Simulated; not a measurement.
SiO$_{2}$:
```xyz
12
Lattice="3.9911 -4.3223 0.0000 3.9911 4.3223 0.0000 0.0000 0.0000 4.7018" Properties=species:S:1:pos:R:3 pbc="T T T"
Si     6.4851    -1.3852     1.7202
Si     1.4971     1.3852     4.0711
Si     6.4851     1.3852     2.9816
Si     1.4971    -1.3852     0.6307
O      2.4714    -1.7919     1.8462
O      5.5108     1.7919     4.1971
O      2.4714     1.7919     2.8556
O      5.5108    -1.7919     0.5047
O      2.0159     0.0000     0.0000
O      5.9663     0.0000     2.3509
O      3.9911     3.1143     1.1755
O      3.9911    -3.1143     3.5264
```

Cartesian axes are those of the cell as given.

Problem. Give the proper piezoelectric stress tensor with relaxed ions from the unnamed program at the LDA level (PAW).

Solution. In C/m², rows x, y, z, Voigt columns; mesh uncertainty up to 0.00.
```
 0.00   0.00   0.00  -0.04   0.00   0.00
 0.00   0.00   0.00   0.00  -0.15   0.00
 0.00   0.00   0.00   0.00   0.00  -0.09
```

The elastic tensor of the same run (GPa):

|  | 1 | 2 | 3 | 4 | 5 | 6 |
|---|---|---|---|---|---|---|
| 1 | 17.5 | 9.3 | 10.4 | 0.0 | 0.0 | 0.0 |
| 2 | 9.3 | 66.9 | 28.0 | 0.0 | 0.0 | 0.0 |
| 3 | 10.4 | 28.0 | 136 | 0.0 | 0.0 | 0.0 |
| 4 | 0.0 | 0.0 | 0.0 | 73.7 | 0.0 | 0.0 |
| 5 | 0.0 | 0.0 | 0.0 | 0.0 | 61.4 | 0.0 |
| 6 | 0.0 | 0.0 | 0.0 | 0.0 | 0.0 | 31.6 |

Problem. Convert to strain constants d = e·S.

Solution. In pC/N:
```
 0.0   0.0   0.0  -0.5   0.0   0.0
 0.0   0.0   0.0   0.0  -2.5   0.0
 0.0   0.0   0.0   0.0   0.0  -2.9
```

Space group C222_1. The first step of the workflow began from a Materials Project structure, measured or hypothetical; the Crystallography Open Database files this formula in space group No. 20, but the cells were not matched. It is not the phase usual at ambient conditions (space group No. 92, 152, 154). The cell was relaxed with LDA under the symmetry of its start; its stability against distortions is not shown here. Signs of piezoelectric constants follow the polarity of the cell as given.

Potentials: the later of the program's two PAW sets.
